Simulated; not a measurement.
Input file for the program:

Input:
```yaml
crystal:
  lattice:
    - [4.2167724657, 0.0, 0.0]
    - [-2.1083862328, 3.6518320773, 0.0]
    - [0.0, 0.0, 13.0845166868]
  atoms:
    - { symbol: In, position: [0.0, 0.0, 0.75] }
    - { symbol: In, position: [0.0, 0.0, 0.25] }
    - { symbol: Ga, position: [0.6666666667, 0.3333333333, 0.4373619784] }
    - { symbol: Ga, position: [0.3333333333, 0.6666666667, 0.5626380216] }
    - { symbol: Ga, position: [0.3333333333, 0.6666666667, 0.9373619784] }
    - { symbol: Ga, position: [0.6666666667, 0.3333333333, 0.0626380216] }
    - { symbol: Au, position: [0.6666666667, 0.3333333333, 0.862218698] }
    - { symbol: Au, position: [0.3333333333, 0.6666666667, 0.137781302] }
    - { symbol: Au, position: [0.3333333333, 0.6666666667, 0.362218698] }
    - { symbol: Au, position: [0.6666666667, 0.3333333333, 0.637781302] }
kpoints:
  mp_grid: { grid: [11, 11, 4] }
hamiltonian:
  xc: r2scan
  pseudopotentials: { kind: paw }
scf:
  occupations: { method: gaussian, width: 0.1 }
relax:
  f_tol: 0.01
  max_steps: 60
  cell: { stress_tol: 0.008 }
output: { eigenvalues: true }
```

Output (shortened):

```
Pseudopotential: In, paw, valence charge 13
Pseudopotential: Ga, paw, valence charge 13
Pseudopotential: Au, paw, valence charge 19
Functional definition: r2SCAN
Crystal: 10 atoms, lattice volume = 201.488 Å³
Basis set: ecut = 500 eV, 5189 PW (Γ), exchange–correlation on 128×128×384 points (64 copies of the dense FFT grid, shifted against one another)
Bands: 93, of which v1, the nominal top of the filled ones, is band 77 counted from 1 (76 counted from 0)
Symmetry: 24 space group operations
Space group: P63/mmc (ITA 194), of the structure as read, at distance tolerance 5.9e-5 Å
k-points: 48 of 484
SCF 1 converged in 7 iterations: F = -79041.430251 eV  dr2 = 7.19e-8
relax step   1: F+E_penalty+E_count = -79041.43025065 eV  Δ(F+E_penalty+E_count) = +0.000e0 eV  max|allowed force component| = 1.112e-2 eV/Å  Δτ_max = 0.0000 Å  P = +0.058 GPa  Ω = 201.488 Å³  (7 SCF iters, dr2 threshold 1.00e-7 eV, accepted)
Crystal: 10 atoms, lattice volume = 201.582 Å³
Basis set: ecut = 500 eV, 5129 PW (Γ), exchange–correlation on 128×128×384 points (64 copies of the dense FFT grid, shifted against one another)
SCF 2 converged in 6 iterations: F = -79041.431387 eV  dr2 = 2.23e-8
relax step   2: F+E_penalty+E_count = -79041.43138747 eV  Δ(F+E_penalty+E_count) = -1.137e-3 eV  max|allowed force component| = 3.498e-2 eV/Å  Δτ_max = 0.0051 Å  P = +0.071 GPa  Ω = 201.582 Å³  energy of the carried Pulay correction = -3.394e-5 eV  (6 SCF …
Crystal: 10 atoms, lattice volume = 201.907 Å³
Basis set: ecut = 500 eV, 5177 PW (Γ), exchange–correlation on 128×128×384 points (64 copies of the dense FFT grid, shifted against one another)
SCF 3 converged in 6 iterations: F = -79041.431501 eV  dr2 = 1.54e-8
relax step   3: F+E_penalty+E_count = -79041.43150095 eV  Δ(F+E_penalty+E_count) = -1.135e-4 eV  max|allowed force component| = 6.694e-3 eV/Å  Δτ_max = 0.0036 Å  P = -0.073 GPa  Ω = 201.907 Å³  energy of the carried Pulay correction = -1.502e-4 eV  (6 SCF …
Crystal: 10 atoms, lattice volume = 201.719 Å³
SCF 4 converged in 5 iterations: F = -79041.431618 eV  dr2 = 7.09e-9
relax step   4: F+E_penalty+E_count = -79041.43161773 eV  Δ(F+E_penalty+E_count) = -1.168e-4 eV  max|allowed force component| = 1.595e-3 eV/Å  Δτ_max = 0.0009 Å  P = +0.012 GPa  Ω = 201.719 Å³  energy of the carried Pulay correction = -8.303e-5 eV  (5 SCF …
Crystal: 10 atoms, lattice volume = 201.746 Å³
SCF 5 converged in 6 iterations: F = -79041.431610 eV  dr2 = 1.68e-11
relax step   5: F+E_penalty+E_count = -79041.43160971 eV  Δ(F+E_penalty+E_count) = +8.025e-6 eV  max|allowed force component| = 1.360e-4 eV/Å  Δτ_max = 0.0001 Å  P = +0.000 GPa  Ω = 201.746 Å³  energy of the carried Pulay correction = -9.257e-5 eV  (6 SCF …
Crystal: 10 atoms, lattice volume = 201.746 Å³
SCF 6 converged in 6 iterations: F = -79041.431689 eV  dr2 = 1.32e-13
relax step   6: F+E_penalty+E_count = -79041.43168852 eV  Δ(F+E_penalty+E_count) = -7.882e-5 eV  max|allowed force component| = 1.794e-4 eV/Å  Δτ_max = 0.0000 Å  P = +0.001 GPa  Ω = 201.746 Å³  stress off target by 8.72e-4 GPa  SCF on the basis re-selected at …
SCF converged after 6 iterations
Stability not checked: this state was not tested for a lower state beside it, because too few of the mixer's solves of this state at the end of the SCF gave a …
Free energy (F): -79041.431689 eV
Harris-Foulkes:  -79041.431689 eV  (|F-HF|=1.46e-11)
Internal energy: -79041.415761 eV  (E = F + TS)
E sigma→0 (E₀):  -79041.423725 eV
Entropy (-TS):   -0.015928 eV (-1.593 meV/atom)
Fermi energy:    13.019965 eV
--- Per-component energies (eV) ---
  E_band       = -1526.194697
  E_kinetic    = 3362.259271
  E_local      = -18766.367860  (includes V_loc(G=0)·N_el)
  E_nonlocal   = 2729.278050
  E_hartree    = 8265.981321
  E_xc         = -1527.300841
  E_vxc        = -1687.284957  (∫ρ·V_xc dr)
  E_paw        = -55297.751534  (= ΣΔE_a)
  E_vpaw       = -3809.879869  (= ΣTr[D̂ρ^β])
  E_aug_tail   = 0.002718  (compensation charges beyond the density's cutoff)
  E_vtau       = 113.835332  (kinetic-family band-sum trace: ∫τ·v_τ [+ j·A + Jᵃ·Aᵃ] dr)
  E_ewald      = -17806.130403
  E_core_change = -1.386483  (= ΣΔE_core)
  E_smearing   = -0.015928  (= −TS)
  E_closure    = 0.000000  (closes the sum)
  Σ components = -79041.431689   (vs F -79041.431689, Δ=0.00e0)
--- Forces (eV/Å), atoms counted from 1 ---
  atom   1  In     0.00000000     0.00000000     0.00000000
  atom   2  In     0.00000000     0.00000000     0.00000000
  atom   3  Ga     0.00000000     0.00000000    -0.00017939
  atom   4  Ga     0.00000000     0.00000000     0.00017939
  atom   5  Ga     0.00000000     0.00000000    -0.00017939
  atom   6  Ga     0.00000000     0.00000000     0.00017939
  atom   7  Au     0.00000000     0.00000000     0.00010092
  atom   8  Au     0.00000000     0.00000000    -0.00010092
  atom   9  Au     0.00000000     0.00000000     0.00010092
  atom  10  Au     0.00000000     0.00000000    -0.00010092
  max |Σ_I F_I| component: 6.48e-17 eV/Å
--- Stress (GPa, compression-positive) ---
        0.000872       0.000000       0.000000
        0.000000       0.000872       0.000000
        0.000000       0.000000       0.000738
  P = ⅓ Tr σ = 0.0008 GPa (0.008 kbar)
--- Band table (eV; the first three rows and the last of 48) ---
  k-point 0: bands = ["-95.6339", "-95.6339", "-95.6321", "-95.6321", "-46.4948", "-46.4943", "-46.4447", "-46.4447", "-46.4446", "-46.4446", "-46.4415", "-46.4410", "-46.4401", "-46.4401", "-46.4400", "-46.4400", "-2.4963", "-2.4963", "-2.4902", "-2.4902", …
  k-point 1: bands = ["-95.6339", "-95.6339", "-95.6321", "-95.6321", "-46.4947", "-46.4944", "-46.4447", "-46.4447", "-46.4446", "-46.4446", "-46.4415", "-46.4411", "-46.4401", "-46.4401", "-46.4400", "-46.4400", "-2.4954", "-2.4954", "-2.4911", "-2.4911", …
  k-point 2: bands = ["-95.6339", "-95.6339", "-95.6321", "-95.6321", "-46.4945", "-46.4945", "-46.4447", "-46.4447", "-46.4447", "-46.4447", "-46.4413", "-46.4413", "-46.4400", "-46.4400", "-46.4400", "-46.4400", "-2.4933", "-2.4933", "-2.4933", "-2.4933", …
  k-point 47: bands = ["-95.6339", "-95.6339", "-95.6321", "-95.6321", "-46.4944", "-46.4944", "-46.4455", "-46.4455", "-46.4453", "-46.4453", "-46.4412", "-46.4412", "-46.4408", "-46.4408", "-46.4406", "-46.4406", "-2.4739", "-2.4739", "-2.4483", "-2.4483", …
--- Relaxed structure (5 steps of the walk, 5 accepted, 1 SCFs on fresh bases) ---
  F+E_penalty+E_count = -79041.43168852 eV   max|allowed force component| = 1.794e-4 eV/Å   (the final SCF, on the basis selected at the relaxed cell)
  cell:  # Å, volume = 201.7460 Å³
    - [4.228393021719724, -2.8946921566548565e-11, 0.0]
    - [-2.1141965108347933, 3.661895774008601, 0.0]
    - [0.0, 0.0, 13.029373490080593]
  atoms:
    - { symbol: In, position: [0.0, 0.0, 0.7500000000000001] }
    - { symbol: In, position: [0.0, 0.0, 0.25000000000000006] }
    - { symbol: Ga, position: [0.6666666666666667, 0.3333333333333333, 0.4369723854990824] }
    - { symbol: Ga, position: [0.3333333333333333, 0.6666666666666665, 0.5630276145009178] }
    - { symbol: Ga, position: [0.3333333333333333, 0.6666666666666665, 0.9369723854990826] }
    - { symbol: Ga, position: [0.6666666666666667, 0.3333333333333333, 0.06302761450091769] }
    - { symbol: Au, position: [0.6666666666666667, 0.3333333333333333, 0.862229244662821] }
    - { symbol: Au, position: [0.3333333333333333, 0.6666666666666665, 0.13777075533717895] }
    - { symbol: Au, position: [0.3333333333333333, 0.6666666666666665, 0.3622292446628212] }
    - { symbol: Au, position: [0.6666666666666667, 0.3333333333333333, 0.6377707553371791] }
```

Cost: very roughly 7 core-minutes on shared cores.

Space group P6_3/mmc. The workflow started from a Materials Project entry (that database holds measured and hypothetical structures alike); the Crystallography Open Database copy checked does not list it. Whether it is the stable phase at ambient conditions was not checked. The r²SCAN relaxation kept the symmetry of its start; whether a distortion lowers the energy is not shown. Spin–orbit coupling is left out wherever it is not named.

Potentials: the later of the program's two PAW sets.

The program is a plane-wave DFT code.
